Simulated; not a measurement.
MgGa₂O₄:
```xyz
14
Lattice="0.0000 4.1800 4.1800 4.1800 0.0000 4.1800 4.1800 4.1800 0.0000" Properties=species:S:1:pos:R:3 pbc="T T T"
Ga     5.2250     5.2250     5.2250
Ga     5.2250     3.1350     3.1350
Ga     3.1350     5.2250     3.1350
Ga     3.1350     3.1350     5.2250
Mg     2.0900     2.0900     2.0900
Mg     0.0000     0.0000     0.0000
O      7.2209     7.2209     7.2209
O      7.2209     5.3190     5.3190
O      5.3190     7.2209     5.3190
O      5.3190     5.3190     7.2209
O      3.2290     3.2290     3.2290
O      3.2290     5.1309     5.1309
O      5.1309     3.2290     5.1309
O      5.1309     5.1309     3.2290
```

Tensor components refer to the Cartesian frame of this cell.

Question: Give the high-frequency dielectric tensor and the Born effective charge tensors of the independent atoms from DFPT, DFT-PBEsol with PAW potentials.

Answer: 
ε∞:
```
3.74  0.00  0.00
0.00  3.74  0.00
0.00  0.00  3.74
```
Z* of atom 1 (Ga), rows: field, columns: displacement, in e:
```
2.97  0.44  0.44
0.44  2.97  0.44
0.44  0.44  2.97
```
Z* of atom 5 (Mg), rows: field, columns: displacement, in e:
```
2.14  0.00  0.00
0.00  2.14  0.00
0.00  0.00  2.14
```
Z* of atom 7 (O), rows: field, columns: displacement, in e:
```
-2.02   0.02   0.02
 0.02  -2.02   0.02
 0.02   0.02  -2.02
```

Space group Fd-3m (spinel). The cell was relaxed with PBEsol under the symmetry of its start. Spin–orbit coupling is left out wherever it is not named.

Potentials: the later of the program's two PAW sets.
